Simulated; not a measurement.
CdSiP2 (chalcopyrite, I-42d) at seven volumes, plane-wave PAW HSE06, shape and atoms relaxed at each. One row is withheld.

| V (Å³/atom) | P (GPa) | gap on the k-mesh (eV) |
|---|---|---|
| 19.333 | 9.65 | 1.74 |
| 19.970 | 5.91 | 1.84 |
| 20.608 | ? | ? |
| 21.245 | -0.01 | 2.02 |
| 21.882 | -2.32 | 2.09 |
| 22.520 | -4.28 | 2.15 |
| 23.157 | -5.95 | 2.16 |

Problem. Fit the shown pressures and predict the withheld one.

Solution. P = (3/2)B₀(x^(7/2) − x^(5/2))[1 + (3/4)(B′ − 4)(x − 1)] with x = (V₀/V)^(2/3). Least squares on the six rows gives V₀ = 21.243 Å³/atom, B₀ = 83.3 GPa, B′ = 4.38. At V = 20.608, x = 1.0204 and P = 2.70 GPa. The run itself gave 2.71 GPa.

Problem. Do the same for the gap.

Solution. A parabola in y = ln(V/V₀) gives E_g = 2.02 + (2.4)y + (-8)y² eV; at y = -0.0303 that is 1.95 eV. The run gave 1.93 eV.

The cell was relaxed with HSE06 under the symmetry of its start. Scalar-relativistic: spin–orbit coupling is off unless named, which matters more the heavier the elements.

Potentials: the later of the program's two PAW sets.
